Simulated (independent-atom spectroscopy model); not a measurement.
# Neutron scattering length density of RbMgH₃

Material: RbMgH₃, density 2.622 g/cm³ (from a DFT-relaxed cell). Computed from tabulated neutron scattering lengths and cross sections; absorption goes as the wavelength, and magnetic scattering is left out.

Wavelength 4.75 Å, hydrogen as deuterium at the same cell volume (the density given is that of the natural compound).

```
Scattering length density                                : 4.55 × 10⁻⁶ Å⁻²
Critical q                                               : 0.0151 Å⁻¹
Absorption coefficient                                   : 0.0164 cm⁻¹
Incoherent coefficient                                   : 0.0942 cm⁻¹
N × coherent cross section (no crystal structure)        : 0.374 cm⁻¹
1/e length, absorption and incoherent                    : 90.4 mm
X-ray scattering length density at Cu Kα (rₑNΣf₁, Henke) : 20.4 × 10⁻⁶ Å⁻²
```
